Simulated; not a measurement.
Computed with DFT PBE, scalar-relativistic, plane waves, PAW.

Cutoff 420 eV; k points 14×12×8 on the computed 3-atom cell (Γ-centred); Gaussian smearing, width 0.10 eV; no spin polarisation.

Structure with the computed forces (eV/Å) in the last three columns:

```xyz
3
Lattice="2.7594 -0.0028 -0.0891 -0.0028 2.9197 0.0435 -0.1634 0.0798 5.0125" Properties=species:S:1:pos:R:3:forces:R:3 pbc="T T T" pressure_GPa=20.49
Si    1.2809    1.5352    3.6100   -0.6460    0.1510   -1.0610
Si    1.3123    1.4615    1.3569    0.6460   -0.1510    1.0610
Ru    0.0000    0.0000    0.0000    0.0000    0.0000    0.0000
```

Stress tensor (GPa, compression positive):

```
24.28 -0.86 10.17
-0.86  9.91 -3.71
10.17 -3.71 27.28
```

Run time: the PBE single point behind this (3 atoms in its input) took 12 s of wall time on one thread (processor not recorded). The program was a development build.
